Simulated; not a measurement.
## CsCl-type FrCl

Method: PBE, scalar-relativistic; no spin polarisation; PAW, 600 eV, Γ-centred 8×8×8 mesh, 0.05 eV Gaussian smearing; PAW files: the program's generated set soft_2.

```
Fr Cl
1.0
     4.29289    0.00000    0.00000
     0.00000    4.29289    0.00000
     0.00000    0.00000    4.29289
Fr Cl
1 1
Direct
  0.00000 0.00000 0.00000
  0.50000 0.50000 0.50000
```

The structure was built from a prototype; whether the compound forms in it isn't claimed.

The cell has space group Pm-3m (read at 0.01 Å). In it the stress is 0.02, 0.02, 0.02, 0.00, 0.00, 0.00 GPa and the largest force component 0.000 eV/Å. Each change below starts from this cell, without further relaxation. Stress is in GPa, positive in compression, in the order xx, yy, zz, yz, xz, xy; energies are counted from the cell above.

Question: What happens when atom 2 (Cl) is moved by 0.05 Å along x?

Answer: The energy changes by 0.7 meV per cell, and the force on it along the shift is -0.0263 eV/Å (−F/u = 0.53 eV/Å²). Stress: 0.02, 0.03, 0.03, 0.00, 0.00, 0.00.
```tsv
atom	Fx (eV/Å)	Fy	Fz
Fr1	0.026	0.000	0.000
Cl2	-0.026	0.000	0.000
```

Question: What happens when atom 1 (Fr) is moved by 0.05 Å along y?

Answer: The energy changes by 0.7 meV per cell, and the force on it along the shift is -0.0262 eV/Å (−F/u = 0.52 eV/Å²). Stress: 0.03, 0.02, 0.03, 0.00, 0.00, 0.00.
```tsv
atom	Fx (eV/Å)	Fy	Fz
Fr1	0.000	-0.026	0.000
Cl2	0.000	0.026	0.000
```

Question: What stress follows from an engineering strain of 3 % in xx, atoms carried along?

Answer: -0.85, -0.13, -0.13, 0.00, 0.00, 0.00 GPa; the energy changes by 6.3 meV per cell. The gap on the mesh goes from 4.34 eV to 4.21 eV.
The change of the stress over the strain gives a clamped-atom stiffness of about 29 GPa for this component, a secant value that lies under the elastic constant in tension and over it in compression, by several per cent for each per cent of strain.
In a harmonic crystal the energy would rise by V(½Cε² − σ₀ε), with σ₀ the stress of the unstrained cell, = 6.2 meV, which matches.

Question: What stress follows from an engineering strain of 1 % in zz, atoms carried along?

Answer: -0.04, -0.04, -0.29, 0.00, 0.00, 0.00 GPa; the energy changes by 0.7 meV per cell. The gap on the mesh goes from 4.34 eV to 4.30 eV.
The change of the stress over the strain gives a clamped-atom stiffness of about 30 GPa for this component, a secant value that lies under the elastic constant in tension and over it in compression, by several per cent for each per cent of strain.

Question: All atoms and the cell are disturbed at random:
```xyz
2
Lattice="4.3194 -0.0128 0.0155 -0.0128 4.2858 -0.0199 0.0155 -0.0199 4.3149" Properties=species:S:1:pos:R:3 pbc="T T T"
Fr    0.0316    0.0606    0.0168
Cl    2.1294    2.0660    2.1384
```
Give the energy change, the stress and the forces.

Answer: 5.8 meV per cell; stress -0.11, 0.08, -0.08, 0.07, -0.01, 0.08 GPa. The gap on the mesh goes from 4.34 eV to 4.31 eV.
```
atom  Fx (eV/Å)      Fy      Fz
 Fr1     -0.034  -0.064  -0.020
 Cl2      0.035   0.064   0.020
```

Question: All atoms and the cell are disturbed at random:
```xyz
2
Lattice="4.2875 -0.0292 -0.0004 -0.0292 4.3562 0.0421 -0.0004 0.0421 4.1794" Properties=species:S:1:pos:R:3 pbc="T T T"
Fr   -0.0106   -0.0121    0.0191
Cl    2.1396    2.1966    2.0914
```
Give the energy change, the stress and the forces.

Answer: 7.8 meV per cell; stress 0.15, -0.25, 0.81, -0.11, -0.02, 0.08 GPa. The gap on the mesh goes from 4.34 eV to 4.32 eV.
```
atom  Fx (eV/Å)      Fy      Fz
 Fr1      0.014   0.018  -0.025
 Cl2     -0.014  -0.019   0.025
```

Kohn–Sham gaps of semilocal functionals lie under measured ones, often by a third or more. No spin–orbit coupling, a notable omission for heavy elements.

Run times: 7 timed runs behind this (PBE single point; inputs of 2 atoms) needed 3.4 to 15 s of wall time each (median 6.5 s), on 2 threads of Arm Neoverse V2. Launch command: `dft run input.yaml --threads 2 --pin off --max-ram 3072MiB --backend cpu --events-out ev --progress --plain --runs-dir out`. The hosts were shared, so the times are rough. The program was a development build.
